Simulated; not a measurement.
An input:

Input:
```yaml
crystal:
  lattice:
    - [0.0, 2.6798858908, 2.6798858908]
    - [2.6798858908, 0.0, 2.6798858908]
    - [2.6798858908, 2.6798858908, 0.0]
  atoms:
    - { symbol: Co, position: [0.0, 0.0, 0.0] }
    - { symbol: Si, position: [0.25, 0.25, 0.25] }
    - { symbol: Si, position: [0.75, 0.75, 0.75] }
kpoints:
  mp_grid: { grid: [13, 13, 13] }
basis: { xc_grid: 2 }
hamiltonian:
  xc: pbe
  pseudopotentials: { kind: paw }
scf:
  occupations: { method: gaussian, width: 0.05 }
relax:
  f_tol: 0.01
  max_steps: 60
  cell: { stress_tol: 0.015 }
output: { eigenvalues: true }
```

Task: How many symmetry operations and irreducible k-points will the run report?

Result: 48 operations, 84 of 2197 k-points.

Task: With a cutoff of 420 eV, how many plane waves at Γ?

Result: 749.

It took very roughly 9 core-seconds on shared server cores.

Space group Fm-3m (fluorite or antifluorite type). The PBE relaxation kept the symmetry of its start. No spin polarisation was allowed.

Potentials: the later of the program's two PAW sets.

The program is a plane-wave DFT code.
